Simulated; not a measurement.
Trial structure of W2N3, not yet relaxed:

```
W N
1.0
     3.12197    0.00000    0.00000
     0.00000    3.12197    0.00000
     0.00000    0.00000    5.78523
W N
2 3
Direct
  0.50000 0.00000 0.25601
  0.00000 0.50000 0.74399
  0.00000 0.00000 0.00000
  0.50000 0.00000 0.63162
  0.00000 0.50000 0.36838
```

The calculation used an electronic-structure code, DFT PBE, scalar-relativistic, plane waves, PAW. Settings: cutoff 420 eV, Γ-centred mesh 6×6×4 on the computed 5-atom cell, Gaussian smearing of 0.10 eV; no spin polarisation.

Formation energies are uncorrected and refer to the elements' standard structures at the same level (N₂ as a molecule).

Problem. What does a single point on this coarse mesh give?

Solution. The pressure is -36.4 GPa (the mean over three directions, positive in compression), the largest force is 0.28 eV/Å, and the energy is +0.02 eV/atom against the elements. The shortest distance is 2.15 Å.

Problem. Is it a good guess?

Solution. A rough one: relaxing gains about 0.23 eV/atom (the start's value is from the coarse mesh, so the gain is rough) in 14 ionic steps and ends at −0.21 eV/atom on the finer mesh. The symmetry stays P-4m2 (No. 115). The volume per atom shrinks by 12.8 %, from 11.3 to 9.8 Å³. The shortest distance goes from 2.15 Å (W–N) to 2.09 Å (W–N). Conventional cell: a = 2.905 Å, c = 5.824 Å. W has 7 N at 2.09–2.19 Å and 4 W at 2.90 Å; N on a site of symmetry -4m2 is surrounded by 4 W at 2.09 Å; around N on a site of symmetry 2mm lie 5 W at 2.15–2.19 Å.

The last run used a 14×14×6 mesh (in the run's order of axes) for its 5-atom cell and Gaussian smearing of 0.10 eV. These runs have no spin–orbit coupling, which can matter for W. The cell is a metal run without spin; a magnetic state may lie lower. The relaxation can't lower the symmetry of the start, and the grade says only how near the guess is to its own end. A later test with randomly moved atoms came back to the same energy, though modes that don't fit the test's cell weren't probed.

Wall time of the runs with 5 atoms in the input, where recorded: PBE single point (2 runs), 2.1 to 7 s each; PBE cell relaxation (2 runs), 30 to 48 s each. They ran on one thread of Intel Xeon 6975P-C (Granite Rapids). Launch command: `dft run input.yaml --threads 1 --pin off --max-ram 2560MiB --backend cpu --events-out ev --progress --plain --runs-dir out`. Each time covers all that its run computed. The hosts were shared with other jobs. The program was a development build.
